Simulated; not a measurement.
A memory or back-end transistor wants light electrons for drive current and a wide gap for a vanishing off-current.

Si serves as the reference. Temperature 300 K, k_BT = 0.02585 eV; N_c and N_v are scaled from 300 K as T^1.5.

Where the numbers come from: gap: HSE06, on its own or a semilocal cell; electron mass: r²SCAN, conductivity mass at 300 K from full bands, harmonic mean over directions; N_c, N_v: r²SCAN, full bands at 300 K; conduction minimum: r²SCAN, band path. The D4 dispersion term is added in values of the rows CuI (P-3m1, hP4). Cells of the HSE06 gaps: the r²SCAN+D4 cell for CuI (P-3m1, hP4); the r²SCAN cell for HfO2, SnO2; its own cell for Si. Band-transport values of CuI (P-3m1, hP4): cell and atoms relaxed with PBEsol+d3bj. Band-transport values of HfO2, Si, SnO2: cell and atoms relaxed with PBEsol.

Runs started from generated or typed cells of the structure named: HfO2 (for some of its values); Si (for some of its values); SnO2 (for some of its values). No claim is made that these are known or stable phases: CuI (P-3m1, hP4). Over 15 meV/atom above the lowest phase of their formula at hand: HfO2 (48 meV/atom, r²SCAN). Known as high-temperature phases, here as static cells: HfO2. Spin–orbit coupling is left out unless named; in separate runs it moves the gap by CuI (P-3m1, hP4) −0.23 eV (r²SCAN); it moves the gap of HfO2, SnO2 by under 0.05 eV.

Definitions used: v = √(2k_BT/πm) = 3.346×10⁷ cm/s × √(k_BT/m), k_BT in eV and m in mₑ; log₁₀ n_i = ½ log₁₀(N_c N_v) + 1.5 log₁₀(T/300) − E_g/(2k_BT ln 10); relative velocity = v/v_ref.

```
crystal                       E_g (eV)  electron mass (mₑ)  N_c (cm⁻³)  N_v (cm⁻³)          conduction minimum  injection velocity (10⁷ cm/s)  log₁₀ n_i (cm⁻³)  velocity (relative)
----------------------------  --------  ------------------  ----------  ----------  --------------------------  -----------------------------  ----------------  -------------------
CuI (P-3m1, hP4)                  2.95                0.25      3.3e18      1.7e20                           Γ                            ___               ___                  ___
HfO2 (P4₂/nmc)                    6.37                0.95      2.9e19      2.8e20                           Γ                            ___               ___                  ___
Si (diamond type), reference      1.14                0.28      3.0e19      3.3e19  off the symmetry points ×6                          1.017               9.9                 1.00
SnO2 (rutile)                     2.84                0.22      2.4e18      4.7e19                           Γ                          1.147              −4.8                 1.13
```

### Question
Fill in the missing entries.

### Answer

- CuI (P-3m1, hP4): v = 3.346 × √(0.02585/0.25) = 1.076 × 10⁷ cm/s; log n_i: ½ log₁₀(3.3e18 × 1.7e20) + 1.5 log₁₀(300/300) − 2.95/(2 × 0.02585 × 2.3026) = −5.4; relative velocity: 1.076/1.017 = 1.06.
- HfO2: v = 3.346 × √(0.02585/0.95) = 0.552 × 10⁷ cm/s; log n_i: ½ log₁₀(2.9e19 × 2.8e20) + 1.5 log₁₀(300/300) − 6.37/(2 × 0.02585 × 2.3026) = −33.6; relative velocity: 0.552/1.017 = 0.54.

By relative velocity (highest first): SnO2 (1.13 ± 0.068) ≈ CuI (P-3m1, hP4) (1.06 ± 0.063) ≈ Si (1.00 ± 0.060), HfO2 (0.54 ± 0.033). The ± follows from allowances picked for this note (electron mass 12 %), carried to first order and added in quadrature, each row's own inputs moving alone; ≈ joins neighbours closer than their two ± added in quadrature. 1 of the 3 others clearly beat the reference on this figure.

Where spin–orbit coupling would split a band off the valence top, as in tetrahedral arsenides, selenides and heavier, N_v without it runs high. Real off-currents are set by defects, contacts and tunnelling long before the intrinsic limit. HSE06 gaps come from coarse meshes and special points. Where several phases of a formula are at hand, those over 0.1 eV/atom above the lowest were not drawn (by r²SCAN where it compared them, else by the largest value; a layered or molecular lowest phase counts only with a dispersion term); other phases could lie lower still. Crystals of Pb, Bi, Tl or Hg, those whose gap spin–orbit coupling moves by over 0.3 eV, and those of Te, I or Sb with no such test at hand were not drawn. The rows are a sample and no shortlist: familiar crystals first, some related and some not, whatever their agreement with measurement; tables with many equal figures were not kept. Limits of the draw: gap of 0.5 to 6.5 eV, mass under 1.5 mₑ; for masses, a gap over 0.5 eV at their level and directions within a factor of 2; no unfamiliar magnets, and cubic perovskites only if shown or known to be stable. As a rule kept out of such tables: 4f compounds, open-shell compounds run without a Hubbard term, cells found unstable in the tests at hand, cells close to a higher symmetry, and runs set to a pressure or over 12 % in volume from the crystal's fullest run.
